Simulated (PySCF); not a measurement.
What different calculations give for CH6FInO (SMILES CO.[F][InH2])

| quantity | value | level | conditions |
|---|---|---|---|
| dipole moment | 2.73 D | PBE/def2-TZVP, PySCF | [1] |
| dipole moment | 2.91 D | ωB97X/def2-TZVP, PySCF | [1] |
| highest occupied level | -7.06 eV | PBE/def2-TZVP, PySCF | [1] |
| highest occupied level | -10.82 eV | ωB97X/def2-TZVP, PySCF | [1] |
| mean static polarisability | 57.3 bohr³ | PBE/def2-TZVP, PySCF | [1] |
| mean static polarisability | 53.8 bohr³ | ωB97X/def2-TZVP, PySCF | [1] |
| orbital gap | 5.62 eV | PBE/def2-TZVP, PySCF | [1] |
| orbital gap | 11.80 eV | ωB97X/def2-TZVP, PySCF | [1] |

[1] gas phase, geometry r2SCAN-D4/def2-SVP.

Levels differ between rows, so values are not all on one footing.
